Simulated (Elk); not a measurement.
# Core levels of CdPd

```
Cd Pd
1.0
     3.03726    0.00000    0.00000
     0.00000    3.03726    0.00000
     0.00000    0.00000    3.69349
Cd Pd
1 1
Cartesian
  0.0000 0.0000 0.0000
  1.5186 1.5186 1.8467
```

Atoms are numbered in the order listed.

The cell is the one relaxed in the Materials Project (mp-1696), not relaxed further here; entries there can be hypothetical.

Spin polarisation is left out, and whether a magnetic state lies lower isn't shown here.

Level of theory: DFT, PBE, all-electron APW+lo, Dirac cores, scalar-relativistic bands (Elk 11.2.3 with local patches).

Numerical set-up: a Γ-centred 9×9×8 k mesh, Fermi–Dirac smearing of 0.0816 eV, R·Kmax = 8 on the mean sphere radius, lmax = 10, no spin polarisation; no run of a second program bears this one out, and levels, gaps and moments can depend on Elk's basis and start.

Levels are Kohn–Sham eigenvalues in eV below the Fermi level. Cores are solved by the Dirac equation on point nuclei, without Breit or QED terms; the bands are scalar-relativistic. These are initial-state values: measured binding energies are usually larger (except deep s levels of the heaviest atoms), while splittings and shifts carry over better.

Cd1 (sphere radius 2.47 bohr, 46.45 e inside): 1s 26506.8, 2s 3931.5, 2p1/2 3659.7, 2p3/2 3467.3, 3s 730.18, 3p1/2 621.28, 3p3/2 586.90, 3d3/2 394.26, 3d5/2 387.27, 4s 102.59
Pd2 (sphere radius 2.47 bohr, 44.76 e inside): 1s 24152.3, 2s 3524.9, 2p1/2 3269.5, 2p3/2 3110.0, 3s 634.88, 3p1/2 534.07, 3p3/2 506.28, 3d3/2 327.86, 3d5/2 322.31

Task: What are the spin–orbit splittings of the core shells of Pd2?

Result: 2p 159.5 eV, 3p 27.8 eV, 3d 5.6 eV.

Shifts from these values (positive: deeper below the Fermi level) under changes of the run:

```csv
change,Cd1 1s (eV),Cd1 4s (eV),Pd2 1s (eV),Pd2 3d5/2 (eV)
volume scaled by 1.05,-0.06,-0.09,-0.10,-0.11
functional revPBE,?,+0.04,+1.04,-0.03
functional AM05,-30.26,?,-28.64,+0.09
```

Task: Give the missing entry: row "functional revPBE", column "Cd1 1s (eV)".

Result: +1.11.

Task: What belongs in the row "functional AM05", column "Cd1 4s (eV)"?

Result: -0.29.

Timing: 4 timed runs behind this (inputs of 2 atoms) needed 58 to 79 s of wall time each, on one thread of Arm Neoverse N1 (where recorded). Some hosts were shared with other jobs, which can slow a run.
